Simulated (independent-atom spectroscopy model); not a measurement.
## X-ray reflectivity of Sn / GaN

Model calculation of the specular X-ray reflectivity by Parratt recursion with Névot-Croce roughness and Henke factors; no beam divergence or background; θ is the grazing angle of incidence, not 2θ. Photon energy 8047.8 eV; layers from the top.

| layer | density (g/cm³) | thickness (nm) | roughness of its top (nm) |
| --- | --- | --- | --- |
| Sn | 6.42 | 4.39 | 0.38 |
| GaN | 6.15 | substrate | 0.3 |

| θ (°) | log₁₀ R |
| --- | --- |
| 0.1 | -0.03 |
| 0.15 | -0.04 |
| 0.2 | -0.06 |
| 0.25 | -0.09 |
| 0.3 | -0.13 |
| 0.35 | -0.64 |
| 0.4 | -1.18 |
| 0.45 | -1.49 |
| 0.5 | -1.72 |
| 0.55 | -1.90 |
| 0.6 | -2.06 |
| 0.65 | -2.21 |
| 0.7 | -2.35 |
| 0.75 | -2.48 |
| 0.8 | -2.61 |
| 0.85 | -2.74 |
| 0.9 | -2.87 |
| 0.95 | -3.00 |
| 1 | -3.13 |
| 1.05 | -3.26 |
| 1.1 | -3.38 |
| 1.15 | -3.50 |
| 1.2 | -3.62 |
| 1.25 | -3.72 |
| 1.3 | -3.80 |
| 1.35 | -3.88 |
| 1.4 | -3.94 |
| 1.45 | -4.00 |
| 1.5 | -4.05 |
| 1.55 | -4.10 |
| 1.6 | -4.16 |
| 1.65 | -4.21 |
| 1.7 | -4.27 |
| 1.75 | -4.34 |
| 1.8 | -4.41 |
| 1.85 | -4.49 |
| 1.9 | -4.58 |
| 1.95 | -4.67 |
| 2 | -4.76 |
| 2.05 | -4.86 |
| 2.1 | -4.96 |
| 2.15 | -5.06 |
| 2.2 | -5.15 |
| 2.25 | -5.22 |
| 2.3 | -5.29 |
| 2.35 | -5.34 |
| 2.4 | -5.39 |
| 2.45 | -5.42 |
| 2.5 | -5.46 |
| 2.55 | -5.49 |
| 2.6 | -5.53 |
| 2.65 | -5.57 |
| 2.7 | -5.62 |
| 2.75 | -5.68 |
| 2.8 | -5.75 |
| 2.85 | -5.82 |
| 2.9 | -5.91 |
| 2.95 | -6.00 |
| 3 | -6.10 |
| 3.05 | -6.21 |

The reflectivity stays below one half from 0.35° on. Away from its ends the grid shows no minima deeper than 0.02 in log₁₀ R, and log₁₀ R is -6.2 at 3.05°.
